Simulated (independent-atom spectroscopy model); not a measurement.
## X-ray reflectivity of Ru / W / In₂O₃ / Pd / Si

Simulated: specular X-ray reflectivity by Parratt recursion with Névot-Croce roughness and Henke factors; no beam divergence or background; θ is the grazing angle of incidence, not 2θ. Photon energy 17479.3 eV; layers from the top.

```tsv
layer	density (g/cm³)	thickness (nm)	roughness of its top (nm)
Ru	12.24	1.59	0.53
W	16.85	24.3	0.48
In₂O₃	6.25	25.8	0.47
Pd	11.16	48.5	0.4
Si	2.33	substrate	0.12
```

```
θ (°)  log₁₀ R
 0.06    -0.01
 0.07    -0.01
 0.08    -0.02
 0.09    -0.02
  0.1    -0.02
 0.11    -0.02
 0.12    -0.03
 0.13    -0.03
 0.14    -0.03
 0.15    -0.04
 0.16    -0.04
 0.17    -0.05
 0.18    -0.06
 0.19    -0.07
  0.2    -0.08
 0.21    -0.10
 0.22    -0.12
 0.23    -0.17
 0.24    -0.26
 0.25    -0.46
 0.26    -0.65
 0.27    -0.71
 0.28    -0.96
 0.29    -1.30
  0.3    -1.36
 0.31    -1.09
 0.32    -1.31
 0.33    -1.54
 0.34    -1.82
 0.35    -2.03
 0.36    -1.66
 0.37    -1.71
 0.38    -1.60
 0.39    -2.24
  0.4    -3.08
 0.41    -2.04
 0.42    -2.50
 0.43    -2.01
 0.44    -2.24
 0.45    -2.08
 0.46    -3.51
 0.47    -3.73
 0.48    -2.35
 0.49    -2.85
  0.5    -2.39
 0.51    -2.88
 0.52    -2.48
 0.53    -3.56
 0.54    -3.41
 0.55    -2.97
```

The reflectivity stays below one half from 0.25° on. Away from its ends the grid shows 10 minima deeper than 0.02 in log₁₀ R, and log₁₀ R is -3.0 at 0.55°. Above the critical angle this step would barely resolve the fastest fringes.
